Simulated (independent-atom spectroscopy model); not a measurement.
# X-ray reflectivity of ZrO₂ / Nb / Al₂O₃

Simulated: specular X-ray reflectivity by Parratt recursion with Névot-Croce roughness and Henke factors; no beam divergence or background; θ is the grazing angle of incidence, not 2θ. Photon energy 8047.8 eV; layers from the top.

| layer | density (g/cm³) | thickness (nm) | roughness of its top (nm) |
| --- | --- | --- | --- |
| ZrO₂ | 5.32 | 48.7 | 0.14 |
| Nb | 7.31 | 39.3 | 0.32 |
| Al₂O₃ | 3.95 | substrate | 0.31 |

| θ (°) | log₁₀ R |
| --- | --- |
| 0.06 | -0.01 |
| 0.07 | -0.01 |
| 0.08 | -0.01 |
| 0.09 | -0.01 |
| 0.1 | -0.01 |
| 0.11 | -0.01 |
| 0.12 | -0.01 |
| 0.13 | -0.02 |
| 0.14 | -0.02 |
| 0.15 | -0.02 |
| 0.16 | -0.02 |
| 0.17 | -0.02 |
| 0.18 | -0.02 |
| 0.19 | -0.03 |
| 0.2 | -0.03 |
| 0.21 | -0.03 |
| 0.22 | -0.03 |
| 0.23 | -0.04 |
| 0.24 | -0.04 |
| 0.25 | -0.05 |
| 0.26 | -0.05 |
| 0.27 | -0.06 |
| 0.28 | -0.07 |
| 0.29 | -0.08 |
| 0.3 | -0.10 |
| 0.31 | -0.14 |
| 0.32 | -0.27 |
| 0.33 | -0.52 |
| 0.34 | -0.42 |
| 0.35 | -1.10 |
| 0.36 | -0.81 |
| 0.37 | -0.58 |
| 0.38 | -0.94 |
| 0.39 | -1.48 |
| 0.4 | -1.52 |
| 0.41 | -1.01 |
| 0.42 | -1.10 |
| 0.43 | -1.33 |
| 0.44 | -1.41 |
| 0.45 | -1.93 |
| 0.46 | -1.86 |
| 0.47 | -1.37 |
| 0.48 | -1.39 |
| 0.49 | -1.67 |
| 0.5 | -1.75 |
| 0.51 | -1.78 |
| 0.52 | -2.24 |
| 0.53 | -2.25 |
| 0.54 | -1.71 |
| 0.55 | -1.62 |

The reflectivity stays below one half from 0.33° on. Away from its ends the grid shows 5 minima deeper than 0.02 in log₁₀ R, and log₁₀ R is -1.6 at 0.55°.
